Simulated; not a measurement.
Data sheet: MnPd (DFT)

MnPd:
```yaml
crystal:
  lattice:
    - [3.97313, 0.00000, 0.00000]
    - [0.00000, 3.97313, 0.00000]
    - [0.00000, 0.00000, 3.70303]
  atoms:
    - { symbol: Mn, position: [0.00000, 0.00000, 0.00000] }
    - { symbol: Pd, position: [0.50000, 0.00000, 0.50000] }
    - { symbol: Mn, position: [0.50000, 0.50000, 0.00000] }
    - { symbol: Pd, position: [0.00000, 0.50000, 0.50000] }
```
The run is spin-polarised; directions of the spins, atom by atom: ↑ 0 ↓ 0.

Space group P4/mmm (No. 123), L1₀ or tetragonal B2; conventional cell a = b = 2.8094 Å, c = 3.7030 Å, α = β = γ = 90.00°.

Method: the unnamed program at the PBE level (PAW). Geometry: relaxed at this level of theory. Other levels are named where they apply.

### Cell and energy

- Volume per atom = 14.61 Å³
- Density = 9.17 g/cm³
- Formation energy from the elements (no fitted shifts) = -0.29 eV/atom

### Electronic structure

* **Electronic character**: metallic (no gap)
* **Density of states at the Fermi level**: 0.14 states/eV per atom (mean over ±0.08 eV)

### Magnetism

Magnetic order: antiferromagnetic
Net moment: 0.00 μB per atom

### Mechanics

* **Bulk modulus (Birch–Murnaghan fit)**: 138 GPa
* **Pressure derivative B′**: 5.0

The workflow started from an entry of the Crystallography Open Database (COD), which files this formula under 2 space groups. Whether it is the stable phase at ambient conditions was not checked. Symmetry was held in the PBE relaxation, as lowered by the spin order; its stability against distortions is not shown here. Magnetic state: antiferromagnetic, chosen from 5 collinear starts compared on coarse meshes (ties went to the first, and starts can fall back to one state), not a proven ground state. Point labels and valley counts follow the cell and symmetry of the run, lower than the named group. Axis ratios of metals converge slowly with the k-mesh, so a and c are less sure than the volume. The references are the lowest solids computed at this level, not always the standard phases. Scalar-relativistic: spin–orbit coupling is off unless named, which matters more the heavier the elements.

Potentials: the later of the program's two PAW sets.
